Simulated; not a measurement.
Ag$_{5}$Pb$_{2}$O$_{6}$:
```yaml
crystal:
  lattice:
    - [5.91620, 0.00000, 0.00000]
    - [-2.95810, 5.12358, 0.00000]
    - [0.00000, 0.00000, 6.42384]
  atoms:
    - { symbol: Ag, position: [0.00000, 0.00000, 0.22063] }
    - { symbol: Ag, position: [0.00000, 0.00000, 0.77937] }
    - { symbol: Ag, position: [0.00000, 0.50000, 0.00000] }
    - { symbol: Ag, position: [0.50000, 0.50000, 0.00000] }
    - { symbol: Ag, position: [0.50000, 0.00000, 0.00000] }
    - { symbol: Pb, position: [0.66667, 0.33333, 0.50000] }
    - { symbol: Pb, position: [0.33333, 0.66667, 0.50000] }
    - { symbol: O, position: [0.62501, 0.62501, 0.30577] }
    - { symbol: O, position: [0.37499, 0.37499, 0.69423] }
    - { symbol: O, position: [0.37499, 0.00000, 0.30577] }
    - { symbol: O, position: [0.62501, 0.00000, 0.69423] }
    - { symbol: O, position: [0.00000, 0.37499, 0.30577] }
    - { symbol: O, position: [0.00000, 0.62501, 0.69423] }
```

Relaxed with PBEsol. Special points in fractions of this cell's reciprocal vectors: Γ (0.000, 0.000, 0.000); M (0.500, 0.000, 0.000); K (0.333, 0.333, 0.000); A (0.000, 0.000, 0.500); L (0.500, 0.000, 0.500); H (0.333, 0.333, 0.500); H2 (0.333, 0.333, -0.500).

Problem. List the band energies nearest the Fermi level at these points for the unnamed program at the PBEsol level (PAW).

Solution. In eV from the Fermi level; about four levels below and three above (degenerate sets whole), none deeper than 8.9 eV; points with the same levels are listed once.

| k | below | above |
|---|---|---|
| Γ | -1.33 -1.33 -0.97 -0.97 | 0.57 2.41 2.41 |
| M | -1.79 -1.67 -1.52 -0.99 | 0.21 0.21 1.52 |
| K | -1.68 -1.68 -1.40 -1.40 -1.37 | 0.49 0.49 0.69 |
| A | -1.37 -1.37 -0.89 -0.84 -0.84 | 1.22 1.61 2.38 |
| L | -1.85 -1.41 -1.33 -1.14 | 0.69 0.90 1.01 |
| H | -1.67 -1.67 -1.38 -1.38 | 0.86 0.86 0.86 |

Space group P-31m. The workflow started from a Materials Project entry (that database holds measured and hypothetical structures alike); the Crystallography Open Database files this formula in space group No. 162, but the cells were not matched. Its standing as an ambient phase is unchecked. The PBEsol relaxation kept the symmetry of its start; whether a distortion lowers the energy is not shown. The run is not spin-polarised. With an odd number of electrons in the cell and no spin polarisation, the count alone makes it a metal. Spin–orbit coupling is left out wherever it is not named.

Potentials: the later of the program's two PAW sets.
